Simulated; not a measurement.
A starting guess for NiGe2:

```xyz
3
Lattice="4.4850 0.0000 0.0000 -2.2425 3.8841 0.0000 0.0000 0.0000 4.8562" Properties=species:S:1:pos:R:3 pbc="T T T"
Ni     0.0000     0.0000     0.0000
Ge     0.0000     2.5894     2.4281
Ge     2.2425     1.2947     2.4281
```
Starting moments (μB, in the order of the atoms Ni Ge Ge): 2.0 0.0 0.0.

### Question
What pressure does PBE (plane waves, PAW) find here?

### Answer
-8.7 GPa.

### Question
Cell and atoms are relaxed under the start's symmetry. What changes?

### Answer
The volume shrinks by 44.3 % and the energy changes by -912 meV/atom; space group P6/mmm. Structure at the end of this first relaxation, on a coarse k-mesh:
```xyz
3
Lattice="4.5414 0.0000 0.0000 -2.2707 3.9330 0.0000 0.0000 0.0000 2.6396" Properties=species:S:1:pos:R:3 pbc="T T T"
Ni     0.0000     0.0000     0.0000
Ge     0.0000     2.6220     1.3198
Ge     2.2707     1.3110     1.3198
```

A made-up cell: these elements were put on the sites of a structure type; neither database checked (COD, Materials Project) lists it. Its standing as an ambient phase is unchecked. The cell was relaxed with PBE under the symmetry of its start; whether a distortion lowers the energy is not shown. The run began with 2.0 μB on Ni and ended this relaxation with a small total moment of 0.41 μB per cell; that this is the lowest magnetic state is not shown. The cell computed holds one magnetic atom, so no antiferromagnetic order was within reach.

Potentials: the later of the program's two PAW sets.
